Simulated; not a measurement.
Question: Each is relaxed and computed with PBE in a plane-wave PAW code. Which is the only one with a gap?
(A) BAs, zinc blende
(B) InAs, CsCl type
(C) Si6BAs, I-42m (B on 2a, Si on 8i, Si on 4d, As on 2b)
(D) AsRu, CsCl type

Answer: A, BAs, zinc blende. BAs: gap 1.20 eV (indirect); Si6BAs: metal; InAs: metal; AsRu: metal. Constructed cells (a structure type filled with these elements, in neither database checked): InAs, CsCl type; AsRu, CsCl type. Typed or built starts, not in the databases checked: Si6BAs, I-42m (B on 2a, Si on 8i, Si on 4d, As on 2b). Not the usual ambient phase: InAs, CsCl type. All cells were relaxed under the symmetry of their starts (and spin orders); stability against distortions was not tested throughout. Rows with no word on spin ran without spin polarisation. Spin–orbit coupling is left out wherever it is not named.

Potentials: the earlier of the program's two PAW sets.
